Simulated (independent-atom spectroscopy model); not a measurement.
**X-ray reflectivity of Be / TaN / V / SiO₂**

Model calculation of the specular X-ray reflectivity by Parratt recursion with Névot-Croce roughness and Henke factors; no beam divergence or background; θ is the grazing angle of incidence, not 2θ. Photon energy 8047.8 eV; layers from the top.

```
layer  density (g/cm³)  thickness (nm)  roughness of its top (nm)
   Be             1.68            45.6                        0.2
  TaN            12.45            7.93                       0.88
    V             5.35            25.7                       0.54
 SiO₂              2.2       substrate                       0.59
```

(θ (°), log₁₀ R): (0.060, 0.00), (0.070, 0.00), (0.080, 0.00), (0.090, 0.00), (0.100, 0.00), (0.110, 0.00), (0.120, 0.00), (0.130, 0.00), (0.140, 0.00), (0.150, 0.00), (0.160, 0.00), (0.170, 0.00), (0.180, 0.00), (0.190, -0.01), (0.200, -0.05), (0.210, -0.02), (0.220, -0.02), (0.230, -0.02), (0.240, -0.04), (0.250, -0.06), (0.260, -0.06), (0.270, -0.05), (0.280, -0.04), (0.290, -0.05), (0.300, -0.06), (0.310, -0.08), (0.320, -0.11), (0.330, -0.12), (0.340, -0.13), (0.350, -0.14), (0.360, -0.14), (0.370, -0.16), (0.380, -0.19), (0.390, -0.23), (0.400, -0.27), (0.410, -0.30), (0.420, -0.33), (0.430, -0.35), (0.440, -0.37), (0.450, -0.40), (0.460, -0.45), (0.470, -0.51), (0.480, -0.56), (0.490, -0.60), (0.500, -0.64), (0.510, -0.69), (0.520, -0.77), (0.530, -0.88), (0.540, -0.99), (0.550, -1.09)

The reflectivity stays below one half from 0.41° on. Away from its ends the grid shows 1 minimum deeper than 0.02 in log₁₀ R, and log₁₀ R is -1.1 at 0.55°.
